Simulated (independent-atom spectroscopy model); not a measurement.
X-ray reflectivity of In / SnO₂ / LiNbO₃ / Be / Si

Calculated: specular X-ray reflectivity by Parratt recursion with Névot-Croce roughness and Henke factors; no beam divergence or background; θ is the grazing angle of incidence, not 2θ. Photon energy 6930.3 eV; layers from the top.

```tsv
layer	density (g/cm³)	thickness (nm)	roughness of its top (nm)
In	7.04	2.14	0.71
SnO₂	5.99	7.82	0.71
LiNbO₃	4.12	6.79	0.87
Be	1.83	2.67	0.54
Si	2.33	substrate	0.74
```

(θ (°), log₁₀ R): (0.100, -0.03), (0.150, -0.05), (0.200, -0.07), (0.250, -0.09), (0.300, -0.16), (0.350, -0.26), (0.400, -0.49), (0.450, -0.91), (0.500, -1.32), (0.550, -1.44), (0.600, -1.63), (0.650, -2.09), (0.700, -2.69), (0.750, -2.32), (0.800, -2.08), (0.850, -2.11), (0.900, -2.36), (0.950, -2.87), (1.000, -3.35), (1.050, -3.08), (1.100, -2.94), (1.150, -3.05), (1.200, -3.40), (1.250, -3.83), (1.300, -3.67), (1.350, -3.44), (1.400, -3.42), (1.450, -3.60), (1.500, -3.99), (1.550, -4.65), (1.600, -4.67), (1.650, -4.31), (1.700, -4.22), (1.750, -4.33), (1.800, -4.64), (1.850, -5.12), (1.900, -5.28), (1.950, -5.01), (2.000, -4.91), (2.050, -5.01), (2.100, -5.35), (2.150, -6.18), (2.200, -6.42), (2.250, -5.66), (2.300, -5.46), (2.350, -5.52), (2.400, -5.84), (2.450, -6.66), (2.500, -7.27), (2.550, -6.29)

The reflectivity stays below one half from 0.4° on. Away from its ends the grid shows 7 minima deeper than 0.02 in log₁₀ R, and log₁₀ R is -6.3 at 2.55°.
